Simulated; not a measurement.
How far is this Al2Cu from the hull?

The calculation used DFT PBE, scalar-relativistic, plane waves, PAW. Settings: cutoff 420 eV, Γ-centred meshes spaced at most about 0.3 Å⁻¹, and about 0.25 Å⁻¹ or finer for metals (2π included), Gaussian smearing. No spin polarisation.

Energies over the elements count from the elements' standard structures at the same level, with no fitted energy shifts.

All energies are static (0 K, no zero-point motion).

The competitors are the elements and 6 reference phases of this chemical system (from databases or known types: Al2Cu, Al3Cu, Al3Cu2, Al4Cu9, AlCu, AlCu3), relaxed at the same level; other known phases may be missing.

The candidate was reached from: random cell.

```cif
data_structure
_symmetry_space_group_name_H-M 'P 1'
_symmetry_Int_Tables_number 1
_cell_length_a 5.4674
_cell_length_b 5.4674
_cell_length_c 4.0275
_cell_angle_alpha 90.000
_cell_angle_beta 90.000
_cell_angle_gamma 120.000
_cell_volume 104.26
loop_
_atom_site_label
_atom_site_type_symbol
_atom_site_fract_x
_atom_site_fract_y
_atom_site_fract_z
_atom_site_occupancy
Al1 Al 0.50000 0.00000 0.50000 1
Al2 Al 0.00000 0.50000 0.50000 1
Al3 Al 0.50000 0.50000 0.50000 1
Al4 Al 0.00000 0.00000 0.50000 1
Cu1 Cu 0.33333 0.66667 0.00000 1
Cu2 Cu 0.66667 0.33333 0.00000 1
```

Problem. Is it stable, and against what?

Solution. Not the lowest form: another structure of the same formula lies lower. Its formation energy is 0.145 eV/atom. The lowest competing phase at this composition is this:

| phase | space group | source | share of atoms | ΔE_f (eV/atom) |
| --- | --- | --- | --- | --- |
| Al2Cu | Fm-3m (No. 225) | Materials Project | 1.0000 | -0.185 |

The candidate lies 0.33 eV/atom above this phase. The candidate matches no cell in the subsets of the Crystallography Open Database and the Materials Project at hand. A phase this far over the hull is unlikely to be made. The Crystallography Open Database lists this formula in another space group (No. 140).
